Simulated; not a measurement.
NaCuO2:
```cif
data_Cu2Na2O4
_chemical_formula_sum 'Na2 Cu2 O4'
_space_group_name_H-M_alt 'C2/m'
_space_group_IT_number 12
_space_group_name_Hall '-C 2y'
_cell_length_a 6.48563
_cell_length_b 2.73629
_cell_length_c 6.05804
_cell_angle_alpha 90.000
_cell_angle_beta 120.717
_cell_angle_gamma 90.000
loop_
_atom_site_label
_atom_site_type_symbol
_atom_site_symmetry_multiplicity
_atom_site_Wyckoff_symbol
_atom_site_fract_x
_atom_site_fract_y
_atom_site_fract_z
_atom_site_occupancy
Na1 Na 2 c 0.50000 0.50000 0.50000 1
Cu1 Cu 2 a 0.00000 0.00000 0.00000 1
O1 O 4 i 0.07463 0.50000 0.22880 1
```
(The calculation used a cell of 4 atoms; values per cell refer to that cell.)

Relaxed at zero pressure with plane-wave PAW PBEsol.

Question: The volume is raised by 9 % and shape and atoms relax at that volume. What pressure results, and how do the axes share the change?

Answer: -3.9 GPa; a 6.1 %, b 0.8 %, c 1.2 %; the energy rises by 14 meV/atom.

Question: The gap sampled on the k-mesh is 0.48 eV before. And after?

Answer: 0.50 eV.

Question: Give the new structure.

Answer: 
Space group C2/m (No. 12); a = 6.881 Å, b = 2.759 Å, c = 6.132 Å, α = 90.00°, β = 120.05°, γ = 90.00°

```json
[
 {"atom": "Na", "site": "2c", "symmetry": "2/m", "x": "0.5000", "y": "0.5000", "z": "0.5000"},
 {"atom": "Cu", "site": "2a", "symmetry": "2/m", "x": "0.0000", "y": "0.0000", "z": "0.0000"},
 {"atom": "O", "site": "4i", "symmetry": "m", "x": "0.0825", "y": "0.5000", "z": "0.2276"}
]
```

The phase is kept; no other phase was compared at this pressure.

The first step of the workflow began from a Materials Project structure, measured or hypothetical; the Crystallography Open Database files this formula in space group No. 12, but the cells were not matched. Whether it is the stable phase at ambient conditions was not checked. Symmetry was held in the PBEsol relaxation; whether a distortion lowers the energy is not shown. The run is not spin-polarised. No Hubbard U is applied.

Potentials: the later of the program's two PAW sets.
